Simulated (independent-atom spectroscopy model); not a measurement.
## Photon attenuation of CsO

Material: CsO, density 4.735 g/cm³ (from a cell in the Crystallography Open Database). Calculated by the mixture rule from the Elam, Ravel and Sieber tables (narrow beam).

Input settings:

```yaml
task: "attenuation"
elements: ["Cs", "O"]
counts: [1, 1]
density: 4.735   # g/cm^3
photon_energy: [4.31, 6.13, 7.25, 15, 17.48, 59.54, 140.5, 150, 356]   # keV
```

| hν (keV) | μ/ρ (cm²/g) | half-value layer (mm) | photo (%) | coherent (%) | incoherent (%) |
| --- | --- | --- | --- | --- | --- |
| 4.31 | 307.5 | 0.00476 | 98.4 | 1.6 | 0.0 |
| 6.13 | 569.7 | 0.00257 | 99.3 | 0.7 | 0.0 |
| 7.25 | 370.7 | 0.00395 | 99.0 | 0.9 | 0.0 |
| 15 | 54.70 | 0.0268 | 96.7 | 3.1 | 0.2 |
| 17.48 | 36.25 | 0.0404 | 95.8 | 4.0 | 0.2 |
| 59.54 | 7.537 | 0.194 | 95.2 | 3.3 | 1.5 |
| 140.5 | 0.8096 | 1.81 | 79.9 | 6.8 | 13.2 |
| 150 | 0.6921 | 2.12 | 77.6 | 7.1 | 15.3 |
| 356 | 0.1406 | 10.4 | 34.2 | 7.0 | 58.8 |
